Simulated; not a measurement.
Here is the system:

CaF₂ (fluorite)

```xyz
3
Lattice="0.0000 2.7555 2.7555 2.7555 0.0000 2.7555 2.7555 2.7555 0.0000" Properties=species:S:1:pos:R:3 pbc="T T T"
Ca     0.0000     0.0000     0.0000
F      4.1332     4.1332     4.1332
F      1.3777     1.3777     1.3777
```

The atoms are displaced by Q × the pattern below (from a DFPT mode at Γ, largest move 1; Q in Å), at fixed cell. It is one choice among 3 degenerate patterns.

```json
[
 {"atom": "F2", "x": "0.000", "y": "0.000", "z": "1.000"},
 {"atom": "F3", "x": "0.000", "y": "0.000", "z": "-1.000"}
]
```

Atoms not listed stay in place.

Level of theory: PBE (plane waves to 420 eV, PAW, scalar-relativistic). k mesh 8×8×8 (Γ-centred), Fermi-Dirac smearing 0.05 eV. The energy includes the smearing's −TS. CaF2 was relaxed with its symmetry unable to fall. The relaxation of CaF2 began in Pca2_1 and ended in this group. ΔE is measured from the undisplaced structure.

The scan covers Q from -0.100 to 0.100 Å in 13 points.

Q: Which space group does the distorted structure have?

A: Immm (No. 71), lowered from Fm-3m.

Q: Is the energy the same for equal positive and negative displacements?

A: Even: the same for both signs.

Q: What is the energy change at Q = 0.100 Å?

A: 66.8 meV/cell.

Q: What harmonic wavenumber does the curvature at Q = 0 give?

A: 306 cm⁻¹.

(A displaced cell: forces are minus the slopes of the energy, force constants its curvatures, and phonons follow from these.)
